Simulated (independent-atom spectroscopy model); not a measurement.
Simulated ion backscattering from a thin film (Rutherford cross sections with L'Ecuyer screening, mean atomic weights, no energy loss or resonances); ideal resolution, and atoms about as light as the ion give no peak. Conditions: 2 MeV ⁴He ions, scattering angle 170°.

Question: Which composition gives this spectrum?

| energy (keV) | relative intensity |
| --- | --- |
| 1787 | 67.8 |
| 1854 | 100.0 |

In this model the signal per atom, relative to the largest, is 0.508 for the peak at 1787, 1.00 for the peak at 1854.

A. PrBi
B. Pr₄Bi₃
C. Pr₂Bi
D. PrBi₃

Answer: B. Assignments: 1787 Pr, 1854 Bi. Intensity over signal per atom gives Pr 67.8/0.508 ≈ 130, Bi 100.0/1.00 ≈ 100, in the ratio 4 : 3.
